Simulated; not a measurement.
# Fields on a plane of hypothetical Be (diamond)

```yaml
crystal:
  lattice:
    - [0.00000, 2.43704, 2.43704]
    - [2.43704, 0.00000, 2.43704]
    - [2.43704, 2.43704, 0.00000]
  atoms:
    - { symbol: Be, position: [0.75000, 0.75000, 0.75000] }
    - { symbol: Be, position: [0.50000, 0.50000, 0.50000] }
```

The slice is a {100} plane (indices of the conventional cell) through the point (0.750, 0.750, 0.750) (fractional), spanned by u = [100] and v = [0 1 -1] in vectors of this cell: u (3.45 Å) and v (3.45 Å, at 90° to u). It covers one period; positions are fractions (u, v).

Atoms on it: Be at (0.00, 0.00).

The numbers are results of PBEsol (plane waves to 420 eV, PAW, scalar-relativistic), not measurements. k mesh 16×16×16. Inside the PAW spheres the values are not all-electron values, and peaks at nuclei hang on which shells count as valence. Be was placed on the diamond prototype; in this space group it isn't among the measured cells at hand, so it is a hypothetical phase, unless it forms under other conditions; the measured ambient cells at hand have space group No. 194. Be was relaxed with its symmetry unable to fall.

```
|xxx:*@@@%###%@@@*:xx|
|xx =#@@%##*##%@@#= x|
|.:=*%%%#**+**#%%%*=:|
|**#%%%#*+===+*#%%%#*|
|@@@%%#*+=---=+*#%%@@|
|@@@%#*+-::.::-+*#%@@|
|@@%#*+-:.....:-+*#%@|
|%%#*+=:.     .:=+*#%|
|###*=-:.     .:-=*##|
|##*+=-..     ..-=+*#|
|###*=-:.     .:-=*##|
|%%#*+=:.     .:=+*#%|
|@@%#*+-:.....:-+*#%@|
|@@@%#*+-::.::-+*#%@@|
|@@@%%#*+=---=+*#%%@@|
|**#%%%#*+===+*#%%%#*|
|.:=*%%%#**+**#%%%*=:|
|xx =#@@%##*##%@@#= x|
|xxx:*@@@%###%@@@*:xx|
|xxx.*@@@%###%@@@*.xx|
```
Scale: ten equal steps from 0.08 (start of ' ') to 0.74 (end of '@'), in the order ' .:-=+*#%@'. Values: electron localisation function (ELF). The map has 20 points along u (one character each, u = 0 at the left) and 20 along v (v = 0 in the bottom row). Points within 0.4 Å of a nucleus are blanked (x), as the pseudised field means little there.

```
|xxxxxxxxxxxx224455555555554422xxxxxxxxxx|
|xxxxxxxxxx0033555566666655553300xxxxxxxx|
|xxxxxxxxxx1144556677777766554411xxxxxxxx|
|xxxxxxxx11445566777777777766554411xxxxxx|
|xxxx0011445577778888888888777755441100xx|
|1122334455777788889999998888777755443322|
|4444555566778888999999999988887766555544|
|5555556677888899999999999999888877665555|
|5555667777889999999999999999998877776655|
|5555667777889999999999999999998877776655|
|5555667777889999999999999999998877776655|
|5555556677888899999999999999888877665555|
|4444555566778888999999999988887766555544|
|1122334455777788889999998888777755443322|
|xxxx0011445577778888888888777755441100xx|
|xxxxxxxx11445566777777777766554411xxxxxx|
|xxxxxxxxxx1144556677777766554411xxxxxxxx|
|xxxxxxxxxx0033555566666655553300xxxxxxxx|
|xxxxxxxxxxxx224455555555554422xxxxxxxxxx|
|xxxxxxxxxxxx114455555555554411xxxxxxxxxx|
```
Scale: ten equal steps from -1.00 (start of '0') to 7.06 (end of '9'), in the order '0123456789'. Values: electrostatic potential energy of an electron, from the cell's mean, in eV. The map has 20 points along u (two characters each, u = 0 at the left) and 20 along v (v = 0 in the bottom row). Points within 0.9 Å of a nucleus are blanked (x), as the pseudised field means little there. Values under -1 eV are set to -1. The zero, the cell's mean, hangs on the PAW cores.
